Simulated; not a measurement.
Relaxed-ion elastic tensor of Si in space group Cmcm (No. 63; Si on 8f, Si on 8f, Si on 8f) in GPa (Voigt order), the unnamed program at the PBEsol level (PAW); density 2.16 g/cm³, 21.56 Å³ per atom.

|  | 1 | 2 | 3 | 4 | 5 | 6 |
|---|---|---|---|---|---|---|
| 1 | 158 | 39.7 | 38.9 | 0.0 | 0.0 | 0.0 |
| 2 | 39.7 | 196 | 45.2 | 0.0 | 0.0 | 0.0 |
| 3 | 38.9 | 45.2 | 140 | 0.0 | 0.0 | 0.0 |
| 4 | 0.0 | 0.0 | 0.0 | 33.6 | 0.0 | 0.0 |
| 5 | 0.0 | 0.0 | 0.0 | 0.0 | 36.8 | 0.0 |
| 6 | 0.0 | 0.0 | 0.0 | 0.0 | 0.0 | 47.0 |

Is the crystal mechanically stable?

Yes: the smallest eigenvalue of C is 33.6 GPa.

Work out the Voigt, Reuss and Hill averages.

K_V = 82.4, K_R = 80.9, K_H = 81.7; G_V = 48.2, G_R = 44.9, G_H = 46.5 GPa.

Give Young's modulus, Poisson's ratio, Pugh's ratio and the universal anisotropy index.

E = 9KG/(3K + G) = 117 GPa; ν = 0.26; K/G = 1.76 (near the Pugh limit of 1.75, no verdict); A_U = 5G_V/G_R + K_V/K_R − 6 = 0.39.

Estimate the sound speeds and the Debye temperature.

v_l = √((K + 4G/3)/ρ) = 8150 m/s, v_t = √(G/ρ) = 4640 m/s, mean 5160 m/s; Θ = (h/k)(3n/4πV)^(1/3) v_m = 551 K.

How much does each axis shrink under pressure?

Linear compressibilities β_i = Σ_j S_ij (j = 1 to 3): x 4.3, y 3.1, z 5.0 per TPa.

The workflow started from a Materials Project entry (that database holds measured and hypothetical structures alike); the Crystallography Open Database copy checked does not list it. It is not the phase usual at ambient conditions (space group No. 227). Symmetry was held in the PBEsol relaxation; its stability against distortions is not shown here.

Potentials: the earlier of the program's two PAW sets. The files were generated under PBE; for other functionals the program regenerates the frozen cores, and for LDA and PBEsol the local potential too.
